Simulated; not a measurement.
SiO₂:
```yaml
crystal:
  lattice:
    - [5.06468, 0.00000, 0.00000]
    - [0.00000, 5.06468, 0.00000]
    - [0.00000, 0.00000, 7.07986]
  atoms:
    - { symbol: Si, position: [0.29127, 0.29127, 0.00000] }
    - { symbol: Si, position: [0.20873, 0.79127, 0.25000] }
    - { symbol: Si, position: [0.70873, 0.70873, 0.50000] }
    - { symbol: Si, position: [0.79127, 0.20873, 0.75000] }
    - { symbol: O, position: [0.24233, 0.08702, 0.17053] }
    - { symbol: O, position: [0.41298, 0.74233, 0.42053] }
    - { symbol: O, position: [0.75767, 0.91298, 0.67053] }
    - { symbol: O, position: [0.58702, 0.25767, 0.92053] }
    - { symbol: O, position: [0.74233, 0.41298, 0.57947] }
    - { symbol: O, position: [0.91298, 0.75767, 0.32947] }
    - { symbol: O, position: [0.25767, 0.58702, 0.07947] }
    - { symbol: O, position: [0.08702, 0.24233, 0.82947] }
```

Relaxed with HSE06 in a plane-wave PAW code. Indices refer to the conventional cell of P4_12_12, a = b = 5.0647 Å, c = 7.0799 Å, α = β = γ = 90.00°.

Problem. Simulate the powder diffraction pattern (Cu Kα, λ = 1.54184 Å; lines above 1 %) up to 2θ = 90°.

Solution. Simulated powder pattern, Cu Kα, λ = 1.54184 Å (kinematic, ideal powder, no thermal factors, no anomalous dispersion; the 30 strongest lines at most, above 1 %, up to 2θ = 90°):

```csv
2θ (°),d (Å),I/Imax (%),hkl
21.57,4.119,100,(101)
27.92,3.196,6.7,(111)
30.82,2.901,8.1,(102)
35.45,2.532,13,(200)
35.66,2.518,6.5,(112)
41.88,2.157,1.9,(211)
43.96,2.060,4.3,(202)
46.06,1.971,4.7,(113)
47.67,1.908,5.3,(212)
53.04,1.726,2.5,(203)
56.00,1.642,5.6,(301)
56.30,1.634,2.7,(213)
59.14,1.562,2.1,(311)
60.78,1.524,2.0,(302)
63.78,1.459,4.0,(312)
64.20,1.451,1.8,(204)
65.43,1.426,1.7,(223)
67.11,1.395,2.9,(214)
68.85,1.364,1.8,(105)
71.14,1.325,1.9,(313)
72.38,1.306,2.1,(322)
75.53,1.259,1.6,(224)
76.42,1.246,1.7,(401)
77.75,1.228,2.2,(410)
79.39,1.207,2.6,(323)
79.89,1.201,2.3,(215)
80.96,1.188,1.1,(314)
85.93,1.131,1.2,(332)
86.93,1.121,2.4,(116)
87.16,1.118,1.9,(421)
```

The HSE06 relaxation kept the symmetry of its start.

Potentials: the later of the program's two PAW sets.
